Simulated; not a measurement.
**Two runs on ThTl3**

The geometry is COD entry 1540061, unchecked; take it as a test cell. The listed cell was then made from it by scaling, straining or moving an atom.

First run: DFT, PBEsol, PAW with the program's default frozen-core files, scalar-relativistic.

Command: `dft run input.yaml --threads 1 --pin off --max-ram 3072MiB --backend cpu --events-out ev --progress --plain --runs-dir out` The run took about 19 s on 1 thread of a shared machine.

```yaml
crystal:
  lattice:
    - [4.8104808493, 0.0, 0.0]
    - [0.0, 4.8104808493, 0.0]
    - [0.0, 0.0, 4.8104808493]
  atoms:
    - { symbol: Th, position: [0.0, 0.0, 0.0] }
    - { symbol: Tl, position: [0.0, 0.5, 0.5] }
    - { symbol: Tl, position: [0.5, 0.0, 0.5] }
    - { symbol: Tl, position: [0.5, 0.5, 0.0] }
kpoints:
  mp_grid: { grid: [7, 7, 7] }
scf:
  occupations: { method: fermi_dirac, width: 0.05 }
hamiltonian:
  xc: pbesol
  pseudopotentials: { kind: paw }
output:
  forces: true
  stress: true
  efg: { contact_densities: true }
  write_density: true
  write_potential: true
  elf: true
  volumetric_format: npy
relax:
  f_tol: 0.005
  max_steps: 80
  cell: {}
```

Result: converged; relaxed volume 26.706 Å³/atom; 28 SCF iterations in all.

No spin–orbit coupling, which matters for the heavy atoms here.

The input is then changed:

```diff
@@ -10,7 +10,8 @@
     - { symbol: Tl, position: [0.5, 0.5, 0.0] }
 kpoints:
-  mp_grid: { grid: [7, 7, 7] }
+  mp_grid: { grid: [6, 6, 6] }
 scf:
   occupations: { method: fermi_dirac, width: 0.05 }
+  lower_state_search: standard
 hamiltonian:
   xc: pbesol
@@ -20,8 +21,4 @@
   stress: true
   efg: { contact_densities: true }
-  write_density: true
-  write_potential: true
-  elf: true
-  volumetric_format: npy
 relax:
   f_tol: 0.005
```

(1) What does the second run give?

Results:

(1) It converged; energy at zero smearing +9.0 meV/atom from the first run; relaxed volume 26.762 Å³/atom; 32 SCF iterations in all.
